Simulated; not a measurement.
**Question.** Write an input for a single-point calculation of FrI with PBEsol (scalar-relativistic), a cutoff of 600 eV (density cutoff 5 times that), a Γ-centred 6×6×6 mesh and Gaussian smearing of 0.05 eV, without spin polarisation. Forces, stress and eigenvalues are wanted, and also a band path, a projected density of states, Löwdin populations. The structure:
```
Fr I
1.0
     4.5664890905    0.0000000000    0.0000000000
     0.0000000000    4.5664890905    0.0000000000
     0.0000000000    0.0000000000    4.5915991114
Fr I
1 1
Direct
  0.0000000000 0.0000000000 0.0000000000
  0.5000000000 0.5000000000 0.5000000000
```

**Answer.** 
```yaml
crystal:
  lattice:
    - [4.5664890905, 0.0, 0.0]
    - [0.0, 4.5664890905, 0.0]
    - [0.0, 0.0, 4.5915991114]
  atoms:
    - { symbol: Fr, position: [0.0, 0.0, 0.0] }
    - { symbol: I, position: [0.5, 0.5, 0.5] }
basis:
  ecutwfc: 600
  ecutrho_ratio: 5
kpoints:
  mp_grid: { grid: [6, 6, 6] }
  band_path:
    path:
      - [[0.0, 0.0, 0.0], [0.0, 0.5, 0.0], [0.5, 0.5, 0.0], [0.0, 0.0, 0.0], [0.0, 0.0, 0.5], [0.0, 0.5, 0.5], [0.5, 0.5, 0.5], [0.0, 0.0, 0.5]]
      - [[0.0, 0.5, 0.0], [0.0, 0.5, 0.5]]
      - [[0.5, 0.5, 0.0], [0.5, 0.5, 0.5]]
    npoints: 14
hamiltonian:
  xc: pbesol
scf:
  occupations: { method: gaussian, width: 0.05 }
  n_extra_bands: 11
output:
  forces: true
  stress: true
  eigenvalues: true
  populations: true
  dos: { projected: true, de: 0.02, nscf_kmesh: { grid: [9, 9, 9] } }
  bader: false
```

Run as written, it has 36 valence electrons, 3191 plane waves at Γ, 16 symmetry operations and 40 irreducible k-points; it took 8 SCF iterations in all. 

This is a trial structure made by placing the elements on a prototype's sites, so it needn't be the stable form.

The PBEsol single point behind this (2 atoms in its input) took 17 s on 4 threads (processor not recorded). The program was a development build.
